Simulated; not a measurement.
TaP$_{4}$Si$_{2}$:
```xyz
7
Lattice="3.5212 0.0000 0.0000 -1.7606 3.0494 0.0000 0.0000 0.0000 45.0000" Properties=species:S:1:pos:R:3 pbc="T T F"
P      0.0000     2.0329    17.8439
Si     1.7606     1.0165    18.8155
P      1.7606     1.0165    21.0357
Ta     0.0000     0.0000    22.5000
P      1.7606     1.0165    23.9643
Si     1.7606     1.0165    26.1845
P      0.0000     2.0329    27.1561
```
The layer is periodic in x and y and isolated along z.

Relaxed with r²SCAN+D4. Special points in fractions of this cell's reciprocal vectors: Γ (0.000, 0.000, 0.000); M (0.500, 0.000, 0.000); K (0.333, 0.333, 0.000).

### Question
List the band energies nearest the Fermi level at these points for DFT-r²SCAN+D4 with spin–orbit coupling with PAW potentials.

### Answer
In eV from the Fermi level; about four levels below and three above (degenerate sets whole), none deeper than 8.9 eV; points with the same levels are listed once.

| k | below | above |
|---|---|---|
| Γ | -0.86 -0.86 -0.70 -0.70 | 0.42 0.42 2.85 2.85 |
| M | -0.73 -0.73 -0.45 -0.45 | 1.46 1.46 1.58 1.58 |
| K | -1.85 -1.84 -1.74 -1.70 | 0.88 1.26 1.76 1.77 |

Space group P-6m2 (MA2Z4 (prismatic core, outer Z over the empty site)-type). The layer was typed in or built on a layer type; whether it exists free-standing was not checked. Symmetry was held in the r²SCAN+D4 relaxation; its stability against distortions is not shown here. The workflow began spin-polarised and lost its moments. The cell computed holds one Ta atom, so no antiferromagnetic order was within reach.

Potentials: the later of the program's two PAW sets.
